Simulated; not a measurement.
TiS2 (CdI2 type, space group No. 164) under volume change, LDA (plane waves, PAW), shape and atoms relaxed at each volume.

```json
[
 {"V (Å³/atom)": "15.720", "E − E(relaxed) (meV/atom)": "27.0", "P (GPa)": "6.29"},
 {"V (Å³/atom)": "16.239", "E − E(relaxed) (meV/atom)": "11.0", "P (GPa)": "3.70"},
 {"V (Å³/atom)": "16.757", "E − E(relaxed) (meV/atom)": "2.5", "P (GPa)": "1.62"},
 {"V (Å³/atom)": "17.275", "E − E(relaxed) (meV/atom)": "0.0", "P (GPa)": "0.01"},
 {"V (Å³/atom)": "17.793", "E − E(relaxed) (meV/atom)": "2.0", "P (GPa)": "-1.15"},
 {"V (Å³/atom)": "18.312", "E − E(relaxed) (meV/atom)": "6.9", "P (GPa)": "-1.88"},
 {"V (Å³/atom)": "18.830", "E − E(relaxed) (meV/atom)": "13.3", "P (GPa)": "-2.10"}
]
```

Q: What does a third-order Birch–Murnaghan fit give for V₀, B₀ and B′?

A: V₀ = 17.29 Å³/atom, B₀ = 42.2 GPa, B′ = 10.4.

Space group P-3m1 (CdI2 type). Symmetry was held in the LDA relaxation; phonons on a q-mesh show no instability. The run is not spin-polarised. A crystal of weakly bound layers computed without a dispersion correction: the cell and the soft elastic constants depend strongly on that.

Potentials: the later of the program's two PAW sets.
